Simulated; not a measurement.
Si$_{3}$N$_{4}$:
```xyz
14
Lattice="0.0000 3.8719 3.8719 3.8719 0.0000 3.8719 3.8719 3.8719 0.0000" Properties=species:S:1:pos:R:3 pbc="T T T"
Si     4.8399     4.8399     4.8399
Si     4.8399     2.9039     2.9039
Si     2.9039     4.8399     2.9039
Si     2.9039     2.9039     4.8399
Si     1.9359     1.9359     1.9359
Si     0.0000     0.0000     0.0000
N      6.7181     6.7181     6.7181
N      6.7181     4.8975     4.8975
N      4.8975     6.7181     4.8975
N      4.8975     4.8975     6.7181
N      2.9616     2.9616     2.9616
N      2.9616     4.7822     4.7822
N      4.7822     2.9616     4.7822
N      4.7822     4.7822     2.9616
```

x, y and z are the axes in which the lattice vectors are written.

Q: Give the high-frequency dielectric tensor and the Born effective charge tensors of the independent atoms from DFPT, plane-wave PAW PBEsol.

A: 
ε∞:
```
5.31  0.00  0.00
0.00  5.31  0.00
0.00  0.00  5.31
```
Z* of atom 1 (Si), rows: field, columns: displacement, in e:
```
3.67  0.16  0.16
0.16  3.67  0.16
0.16  0.16  3.67
```
Z* of atom 5 (Si), rows: field, columns: displacement, in e:
```
3.59  0.00  0.00
0.00  3.59  0.00
0.00  0.00  3.59
```
Z* of atom 7 (N), rows: field, columns: displacement, in e:
```
-2.73  -0.23  -0.23
-0.23  -2.73  -0.23
-0.23  -0.23  -2.73
```

Space group Fd-3m. The PBEsol relaxation kept the symmetry of its start; of distortions, only those at the zone centre were tested.

Potentials: the later of the program's two PAW sets.
